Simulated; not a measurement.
TaAl2 and its competing phases

Computed with an electronic-structure code, DFT PBE, scalar-relativistic, plane waves, PAW. All cells share a 420 eV cutoff and Γ-centred k meshes spaced at most about 0.3 Å⁻¹ (about 0.25 or finer for metals, 2π included). No spin polarisation.

The zero of energy is the elements' standard structures at the same level; no fitted shifts are applied.

These are static total energies at zero pressure. These runs have no spin–orbit coupling, which can matter for Ta.

The competitors are the elements and 2 reference phases of this chemical system (from databases or known types: Ta2Al, TaAl3), relaxed at the same level; other known phases may be missing.

The candidate was reached from: YbSi2 type (P6/mmm).

```
Ta Al
1.0
     4.50390    0.00000    0.00000
    -2.25195    3.90049    0.00000
     0.00000    0.00000    2.78831
Ta Al
1 2
Cartesian
  0.0000 0.0000 0.0000
  0.0000 2.6003 1.3942
  2.2519 1.3002 1.3942
```

Problem. Where does it stand against these competitors?

Solution. Not stable. Its formation energy is -0.130 eV/atom. The lowest competing mixture at this composition is this:

| phase | space group | source | share of atoms | ΔE_f (eV/atom) |
| --- | --- | --- | --- | --- |
| TaAl3 | I4/mmm (No. 139) | COD | 0.8000 | -0.314 |
| Ta2Al | P4_2/mnm (No. 136) | Materials Project | 0.2000 | -0.249 |

The mixture lies at -0.301 eV/atom, and the candidate lies 171 meV/atom above it. The candidate matches no cell in the subsets of the Crystallography Open Database and the Materials Project at hand. It is metastable at best. Whether it is a true minimum wasn't tested by phonons.
